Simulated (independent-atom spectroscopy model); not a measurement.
## Ion backscattering of YbHo₂Se₄

Material: YbHo₂Se₄, density 7.243 g/cm³ (from a DFT-relaxed cell). Simulated ion backscattering from a thin film (Rutherford cross sections with L'Ecuyer screening, mean atomic weights, no energy loss or resonances); ideal resolution, and atoms about as light as the ion give no peak.

Conditions: 2.3 MeV ⁴He ions, scattering angle 120°.

```tsv
energy (keV)	assignment	relative intensity	kinematic factor	cross section (b/sr)
1975	Se	51.8	0.8588	2.00
2138	Ho	100.0	0.9298	7.72
2146	Yb	54.5	0.9329	8.42
```

Question: How do the shares of the listed intensity compare with the atomic fractions?

Answer: Ho: 48.5 % of the intensity, 28.6 % of the atoms; Yb: 26.4 % of the intensity, 14.3 % of the atoms; Se: 25.1 % of the intensity, 57.1 % of the atoms. The Rutherford cross section grows roughly as Z².
